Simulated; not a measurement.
**Reading a calculation: RbAcTe2 (NaFeO2-type structure)**

Level of theory: DFT, PBE, scalar-relativistic, no spin polarisation; plane waves to 600 eV with PAW datasets, Γ-centred 6×6×6 mesh, 0.05 eV Gaussian smearing. The datasets are the program's generated set soft_2.

The cell came from substitution into a structure type; whether the compound takes it is for experiment to say.

The relaxed structure (symmetry read at 0.01 Å). It takes space group R-3m (No. 166, trigonal). The conventional cell has a = 4.885 Å, b = 4.885 Å, c = 25.786 Å, α = 90.00°, β = 90.00°, γ = 120.00°. Around Rb (site symmetry -3m) lie 6 Te at 3.75 Å. Ac (site symmetry -3m) is surrounded by 6 Te at 3.36 Å. Around Te (site symmetry 3m) lie 3 Ac at 3.36 Å and 3 Rb at 3.75 Å. (Shells end 15 % past the nearest neighbour.)

Results at this level of theory:

```
Volume                                                : 44.40 Å³/atom
Band gap                                              : 1.92 eV
Smallest direct gap                                   : 2.28 eV
Bader charges                                         : Rb 0.78; Ac 1.84; Te -1.31 e
f electrons (orthogonalised atomic orbitals)          : Ac 0.44
Formation energy from the elements (0 K, uncorrected) : -1.50 eV/atom
Bulk modulus (Birch–Murnaghan)                        : 22 GPa
Pressure derivative B0′                               : 4.7
```

Formal charges Rb⁺, Ac³⁺, Te²⁻ balance and leave closed shells on every ion, so a band insulator is expected, and the gap is 1.92 eV.

Task: What kind of gap is it?

Result: It is indirect: 1.92 eV, against 2.28 eV for the smallest direct gap. Within 0.6 eV of the edges the projected states are 88 % Te 5p at the top of the valence band and 80 % Ac 6d at the bottom of the conduction band. The lowest excitation takes an electron from Te back to Ac, as in polar semiconductors.

Task: What fixes the bond lengths?

Result: Shannon's ionic radii give a check on the bond lengths: Rb⁺ with 6 neighbours 1.52 Å + Te²⁻ 2.21 Å = 3.73 Å against a computed mean of 3.75 Å; Ac³⁺ with 6 neighbours 1.12 Å + Te²⁻ 2.21 Å = 3.33 Å against a computed mean of 3.36 Å. Sums and bonds agree within 3 %, so ion sizes set the bond lengths.

Bader charges against formal ones: Rb +0.78 (+1), Ac +1.84 (+3), Te −1.31 (−2). The cations give up 65 % of the formal charge; Bader charges stay under formal ones because the anions' density reaches into the cations' basins.

Task: How stiff is it, in energy terms?

Result: B0·V0 = 22.3 GPa × 44.39 Å³ = 6.18 eV/atom sets the scale: near the minimum ΔE ≈ ½ B0 V0 x², with x = V/V0 − 1, and a pressure of 0.22 GPa squeezes the volume by about 1 %. At the ends of the curve: x = −5.5 % predicts 9.2 meV/atom and the run gives 10.2; x = +10.0 % predicts 31.2 meV/atom and the run gives 26.0. The curve is steeper than the parabola on the compressed side and flatter on the expanded side: the bulk modulus rises with pressure.

Semilocal functionals underestimate band gaps, commonly by a third or more. Spin–orbit coupling, which matters for such heavy elements, is left out.

Wall time of the runs with 4 atoms in the input, where recorded: PBE fixed-volume relaxation (7 runs), 31 to 52 s each; PBE single point, 58 s. They ran on 2 threads (processor not recorded). Each time covers all that its run computed. The program was a development build.
